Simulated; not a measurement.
With plane-wave PAW PBEsol, SiRu in the CsCl type structure (Pm-3m) relaxes to a = 2.910 Å. Its formation energy from the elements is -0.72 eV/atom, with no fitted shifts.

Electronic character: metallic (no gap). Gap from PBEsol with spin–orbit coupling: none (metallic).

The bulk modulus is 277 GPa.

The first step of the workflow began from a Materials Project structure, measured or hypothetical; the Crystallography Open Database copy checked does not list it. Whether it is the stable phase at ambient conditions was not checked. The PBEsol relaxation kept the symmetry of its start; its stability against distortions is not shown here. The run is not spin-polarised. The references are the lowest solids computed at this level, not always the standard phases. Spin–orbit coupling is left out wherever it is not named.

Potentials: the earlier of the program's two PAW sets. The files were generated under PBE; for other functionals the program regenerates the frozen cores, and for LDA and PBEsol the local potential too.
